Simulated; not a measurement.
MgSiN₂:
```
MgSiN2
1.0
    5.27600     0.00000     0.00000
    0.00000     6.47172     0.00000
    0.00000     0.00000     4.99385
N Si Mg
8 4 4
Direct
  0.04833   0.09561   0.34697
  0.95167   0.90439   0.84697
  0.45167   0.59561   0.84697
  0.54833   0.40439   0.34697
  0.10886   0.65546   0.40985
  0.89114   0.34454   0.90985
  0.39114   0.15546   0.90985
  0.60886   0.84454   0.40985
  0.07021   0.12549   0.99946
  0.92979   0.87451   0.49946
  0.42979   0.62549   0.49946
  0.57021   0.37451   0.99946
  0.08405   0.62275   0.98772
  0.91595   0.37725   0.48772
  0.41595   0.12275   0.48772
  0.58405   0.87725   0.98772
```

Relaxed with PBEsol. Special points in fractions of this cell's reciprocal vectors: Γ (0.000, 0.000, 0.000); X (0.500, 0.000, 0.000); S (0.500, 0.500, 0.000); Y (0.000, 0.500, 0.000); Z (0.000, 0.000, 0.500); U (0.500, 0.000, 0.500); R (0.500, 0.500, 0.500); T (0.000, 0.500, 0.500).

Q: List the band energies nearest the valence-band maximum at these points for PBEsol (plane waves, PAW).

A: In eV from the valence-band maximum; about four levels below and three above (degenerate sets whole), none deeper than 8.9 eV; points with the same levels are listed once.

| k | below | above |
|---|---|---|
| Γ | -0.65 -0.56 -0.48 -0.43 | 4.04 5.31 5.45 |
| X | -0.45 -0.45 -0.41 -0.41 | 5.05 5.05 5.96 5.96 |
| S | -0.65 -0.65 -0.38 -0.38 | 6.04 6.04 6.31 6.31 6.31 6.31 |
| Y | -0.79 -0.79 -0.76 -0.76 | 5.03 5.03 5.71 5.71 |
| Z | -0.67 -0.67 -0.44 -0.44 | 5.23 5.23 5.81 5.81 |
| U | -0.48 -0.48 -0.48 -0.48 | 5.28 5.28 5.28 5.28 |
| R | -0.42 -0.42 -0.38 -0.38 | 5.32 5.32 6.12 6.12 |
| T | -0.77 -0.77 0.00 0.00 | 5.84 5.84 6.39 6.39 |

Space group Pna2_1. The PBEsol relaxation kept the symmetry of its start; of distortions, only those at the zone centre were tested.

Potentials: the later of the program's two PAW sets.
